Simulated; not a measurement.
### Question
Each is relaxed and computed with r²SCAN (plane waves, PAW). Which is the only one with a gap?
A) EuBPd3, cubic perovskite
B) LaAs2Pd2, I4/mmm (La on 2a, As on 4e, Pd on 4d)
C) Cs2Pd3Se4, Fmmm (Cs on 8i, Pd on 4a, Pd on 8e, Se on 16m)
D) NiGePd, P4/nmm (Ni on 2a, Ge on 2c, Pd on 2c)

### Answer
C, Cs2Pd3Se4, Fmmm (Cs on 8i, Pd on 4a, Pd on 8e, Se on 16m). Cs2Pd3Se4: gap 1.23 eV (indirect); LaAs2Pd2: metal; NiGePd: metal; EuBPd3: metal. The 4f shell is in the valence, and the state reached may lie above the lowest one. Spin orders computed, not proven ground states: EuBPd3, cubic perovskite ferromagnetic. Standing as an ambient phase not checked: Cs2Pd3Se4, Fmmm (Cs on 8i, Pd on 4a, Pd on 8e, Se on 16m); LaAs2Pd2, I4/mmm (La on 2a, As on 4e, Pd on 4d); NiGePd, P4/nmm (Ni on 2a, Ge on 2c, Pd on 2c); EuBPd3, cubic perovskite. All cells were relaxed under the symmetry of their starts (and spin orders); stability against distortions was not tested throughout. Rows with no word on spin ran without spin polarisation. No Hubbard U is applied. Scalar-relativistic: spin–orbit coupling is off unless named, which matters more the heavier the elements.

Potentials: the later of the program's two PAW sets.
